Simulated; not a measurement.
A starting guess for MgS:

```xyz
8
Lattice="6.6706 0.0000 0.0000 0.0000 6.6706 0.0000 0.0000 0.0000 3.8866" Properties=species:S:1:pos:R:3 pbc="T T T"
Mg     2.1774     4.4932     0.0000
Mg     4.4932     2.1774     0.0000
Mg     5.5127     5.5127     1.9433
Mg     1.1579     1.1579     1.9433
S      2.0770     2.0770     0.0000
S      4.5936     4.5936     0.0000
S      1.2583     5.4123     1.9433
S      5.4123     1.2583     1.9433
```

Task: What pressure and largest force component does r²SCAN (plane waves, PAW) find here?

Result: 6.4 GPa and 0.16 eV/Å.

Task: Cell and atoms are relaxed under the start's symmetry. What changes?

Result: The volume grows by 9.5 % and the energy changes by -41 meV/atom; space group P4_2/mnm. Structure at the end of this first relaxation, on a coarse k-mesh:
```xyz
8
Lattice="6.8280 0.0000 0.0000 0.0000 6.8280 0.0000 0.0000 0.0000 4.0629" Properties=species:S:1:pos:R:3 pbc="T T T"
Mg     2.2326     4.5955     0.0000
Mg     4.5955     2.2326     0.0000
Mg     5.6466     5.6466     2.0315
Mg     1.1814     1.1814     2.0315
S      2.1272     2.1272     0.0000
S      4.7008     4.7008     0.0000
S      1.2868     5.5412     2.0315
S      5.5412     1.2868     2.0315
```

The start of the workflow was typed in or built on a structure type; neither database checked (COD, Materials Project) lists it. COD files the formula under space group No. 225. Its standing as an ambient phase is unchecked. The r²SCAN relaxation kept the symmetry of its start; its stability against distortions is not shown here.

Potentials: the earlier of the program's two PAW sets. The files were generated under PBE; for other functionals the program regenerates the frozen cores, and for LDA and PBEsol the local potential too.
